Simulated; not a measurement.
**Y3TlF and its competing phases**

Method: DFT PBE, scalar-relativistic, plane waves, PAW. All cells share a 420 eV cutoff and Γ-centred k meshes spaced at most about 0.3 Å⁻¹ (about 0.25 or finer for metals, 2π included). No spin polarisation.

Energies over the elements count from the elements' standard structures at the same level (F₂ as a molecule), with no fitted energy shifts.

All energies are static (0 K, no zero-point motion). Spin–orbit coupling, which can matter for Tl, is left out. A magnetic state wasn't ruled out in cells without spin, among them Y3TlF Pm-3m.

The competitors are the elements and 10 reference phases of this chemical system (from databases or known types, among them Tl2F3, Tl3F, TlF, TlF3, Y3Tl5, Y3TlF10, Y5Tl3, YF3), relaxed at the same level; other known phases may be missing.

The candidate was reached from: Pr3InN type (Pm-3m).

```cif
data_structure
_symmetry_space_group_name_H-M 'Pm-3m'
_symmetry_Int_Tables_number 221
_cell_length_a 4.9010
_cell_length_b 4.9010
_cell_length_c 4.9010
_cell_angle_alpha 90.000
_cell_angle_beta 90.000
_cell_angle_gamma 90.000
_cell_volume 117.72
loop_
_atom_site_label
_atom_site_type_symbol
_atom_site_symmetry_multiplicity
_atom_site_Wyckoff_symbol
_atom_site_fract_x
_atom_site_fract_y
_atom_site_fract_z
_atom_site_occupancy
Y1 Y 3 c 0.50000 0.50000 0.00000 1
Tl1 Tl 1 a 0.00000 0.00000 0.00000 1
F1 F 1 b 0.50000 0.50000 0.50000 1
```

Problem. Where does it stand against these competitors?

Solution. Not stable. Its formation energy is -0.983 eV/atom. The lowest competing mixture at this composition is this:

```json
{"phase": "Y", "space group": "-", "source": "element", "share of atoms": "0.2000", "ΔE_f (eV/atom)": "0.000"}
{"phase": "YF3", "space group": "Pnma (No. 62)", "source": "COD", "share of atoms": "0.2667", "ΔE_f (eV/atom)": "-4.114"}
{"phase": "Y5Tl3", "space group": "P6_3/mcm (No. 193)", "source": "Materials Project", "share of atoms": "0.5333", "ΔE_f (eV/atom)": "-0.358"}
```

The mixture lies at -1.288 eV/atom, and the candidate lies 0.31 eV/atom above it. The candidate matches no cell in the subsets of the Crystallography Open Database and the Materials Project at hand. A phase this far over the hull is unlikely to be made. It has the antiperovskite type.
